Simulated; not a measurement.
GeO$_{2}$ in space group P3_221 (No. 154; Ge on 3a, O on 6c) under volume change, the unnamed program at the PBE level (PAW), shape and atoms relaxed at each volume.

| V (Å³/atom) | E − E(relaxed) (meV/atom) | P (GPa) | gap on the k-mesh (eV) |
|---|---|---|---|
| 13.093 | 15.3 | 4.02 | 3.34 |
| 13.525 | 6.6 | 2.52 | 3.32 |
| 13.956 | 1.6 | 1.19 | 3.27 |
| 14.388 | 0.0 | 0.01 | 3.22 |
| 14.820 | 1.3 | -1.04 | 3.16 |
| 15.251 | 5.4 | -1.95 | 3.09 |
| 15.683 | 11.9 | -2.81 | 3.02 |

**Question.** What does a third-order Birch–Murnaghan fit give for V₀, B₀ and B′?

**Answer.** V₀ = 14.39 Å³/atom, B₀ = 37.0 GPa, B′ = 2.9.

**Question.** How does the gap respond to pressure near equilibrium?

**Answer.** dE_g/d ln V ≈ -1.9 eV, so dE_g/dP = −(dE_g/d ln V)/B₀ ≈ 50 meV/GPa (for the gap sampled on this mesh).

Symmetry was held in the PBE relaxation. Spin–orbit coupling is left out wherever it is not named.

Potentials: the later of the program's two PAW sets.
